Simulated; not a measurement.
Input:

CdTe (CsCl type, Pm-3m), a = b = c = 3.786 Å, α = β = γ = 90.00°.

This is the PBE-relaxed structure.

Q: All from PBE (plane waves, PAW), unless another level is named. Predict the electronic character.

A: metallic (no gap).

Q: Give the density of states at the Fermi level.

A: 0.79 states/eV per atom (mean over ±0.08 eV).

Q: What about the formation energy from the elements (no fitted shifts)?

A: 0.076 eV/atom.

A made-up cell: these elements were put on the sites of a structure type; neither database checked (COD, Materials Project) lists it. It is not the phase usual at ambient conditions (space group No. 216). The PBE relaxation kept the symmetry of its start; whether a distortion lowers the energy is not shown. The references are the lowest solids computed at this level, not always the standard phases. Scalar-relativistic: spin–orbit coupling is off unless named, which matters more the heavier the elements.

Potentials: the later of the program's two PAW sets.
